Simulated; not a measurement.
Is this BaNaH stable against decomposition?

Theory: DFT PBE, scalar-relativistic, plane waves, PAW. Settings: cutoff 420 eV, Γ-centred meshes spaced at most about 0.3 Å⁻¹, and about 0.25 Å⁻¹ or finer for metals (2π included), Gaussian smearing. No spin polarisation.

Formation energies are uncorrected and refer to the elements' standard structures at the same level (H₂ as a molecule).

Temperature and zero-point effects are left out. With hydrogen, zero-point motion can shift formation energies by some tens of meV/atom.

The competitors are the elements and 5 reference phases of this chemical system (from databases or known types: Ba3Na, BaH2, BaNa, BaNa2, NaH), relaxed at the same level; other known phases may be missing.

The candidate was reached from: random cell.

```yaml
crystal:
  lattice:
    - [4.46230, 0.00000, 0.00000]
    - [0.00000, 4.46230, 0.00000]
    - [0.00000, 0.00000, 5.09591]
  atoms:
    - { symbol: Na, position: [0.50000, 0.50000, 0.00000] }
    - { symbol: Ba, position: [0.00000, 0.00000, 0.50000] }
    - { symbol: H, position: [0.00000, 0.00000, 0.00000] }
```

The lowest competing mixture at this composition:

```
phase         space group             source  share of atoms  ΔE_f (eV/atom)
 BaH2       Pnma (No. 62)  Materials Project          0.5000          -0.511
BaNa2  P6_3/mmc (No. 194)                COD          0.5000          -0.023
```

Question: What are the hull's energy here, the candidate's formation energy and its margin?

Answer: The hull lies at -0.267 eV/atom, the weighted sum of the last column. The candidate has -0.038 eV/atom, which is 0.23 eV/atom above it. The candidate matches no cell in the subsets of the Crystallography Open Database and the Materials Project at hand. A phase this far over the hull is unlikely to be made.
